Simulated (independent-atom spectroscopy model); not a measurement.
Calculated: specular X-ray reflectivity by Parratt recursion with Névot-Croce roughness and Henke factors; no beam divergence or background; θ is the grazing angle of incidence, not 2θ. Photon energy 17479.3 eV (λ = 0.7093 Å).

Q: A film of Ru lies on InP (density 4.81 g/cm³, roughness 0.5 nm). What thickness, density and surface roughness give this curve?

(θ (°), log₁₀ R): (0.100, -0.01), (0.150, -0.06), (0.200, -0.27), (0.250, -0.81), (0.300, -1.93), (0.350, -2.38), (0.400, -2.08), (0.450, -2.29), (0.500, -2.90), (0.550, -3.80), (0.600, -3.31), (0.650, -3.20), (0.700, -3.44), (0.750, -4.06), (0.800, -4.69), (0.850, -4.23), (0.900, -4.15), (0.950, -4.40), (1.000, -5.01), (1.050, -5.54), (1.100, -5.13), (1.150, -5.07), (1.200, -5.33), (1.250, -5.91), (1.300, -6.41), (1.350, -6.08), (1.400, -6.03), (1.450, -6.28), (1.500, -6.84), (1.550, -7.33), (1.600, -7.08), (1.650, -7.05), (1.700, -7.30), (1.750, -7.82), (1.800, -8.31), (1.850, -8.16), (1.900, -8.14), (1.950, -8.39), (2.000, -8.88)

A: The curve was made with thickness 7.98 nm, density 10.97 g/cm³ and roughness 0.47 nm. In a fit the fringe spacing fixes the thickness, the fringe contrast, and the critical angle where the film's is the higher one, the density, and the decay at high angle the roughness. Three successive clear minima on this grid, from 1.3° to 1.8°, give λ/(2Δsin θ) ≈ 8.1 nm without a refraction correction.
